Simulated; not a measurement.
BeO:
```xyz
4
Lattice="2.6856 0.0000 0.0000 -1.3428 2.3258 0.0000 0.0000 0.0000 4.3592" Properties=species:S:1:pos:R:3 pbc="T T T"
Be     0.0000     1.5505     4.3584
Be     1.3428     0.7753     2.1788
O      0.0000     1.5505     1.6464
O      1.3428     0.7753     3.8260
```

Relaxed with DFT-HSE06 with PAW potentials. Indices refer to the conventional cell of P6_3mc, a = b = 2.6856 Å, c = 4.3592 Å, α = β = 90.00°, γ = 120.00°.

Problem. Simulate the powder diffraction pattern (Mo Kα, λ = 0.71073 Å; lines above 1 %) up to 2θ = 45°.

Solution. Simulated powder pattern, Mo Kα, λ = 0.71073 Å (kinematic, ideal powder, no thermal factors, no anomalous dispersion; the 30 strongest lines at most, above 1 %, up to 2θ = 45°):

```json
[
 {"2θ (°)": "17.58", "d (Å)": "2.326", "I/Imax (%)": "81", "hkl": "(1 0 -1 0)"},
 {"2θ (°)": "18.77", "d (Å)": "2.180", "I/Imax (%)": "54", "hkl": "(0002)"},
 {"2θ (°)": "19.95", "d (Å)": "2.052", "I/Imax (%)": "100", "hkl": "(1 0 -1 1)"},
 {"2θ (°)": "25.82", "d (Å)": "1.590", "I/Imax (%)": "25", "hkl": "(1 0 -1 2)"},
 {"2θ (°)": "30.69", "d (Å)": "1.343", "I/Imax (%)": "43", "hkl": "(1 1 -2 0)"},
 {"2θ (°)": "33.52", "d (Å)": "1.232", "I/Imax (%)": "39", "hkl": "(1 0 -1 3)"},
 {"2θ (°)": "35.59", "d (Å)": "1.163", "I/Imax (%)": "6.1", "hkl": "(2 0 -2 0)"},
 {"2θ (°)": "36.22", "d (Å)": "1.143", "I/Imax (%)": "26", "hkl": "(1 1 -2 2)"},
 {"2θ (°)": "36.88", "d (Å)": "1.124", "I/Imax (%)": "6.8", "hkl": "(2 0 -2 1)"},
 {"2θ (°)": "40.53", "d (Å)": "1.026", "I/Imax (%)": "4.0", "hkl": "(2 0 -2 2)"}
]
```

The HSE06 relaxation kept the symmetry of its start.

Potentials: the earlier of the program's two PAW sets. The files were generated under PBE; for other functionals the program regenerates the frozen cores, and for LDA and PBEsol the local potential too.
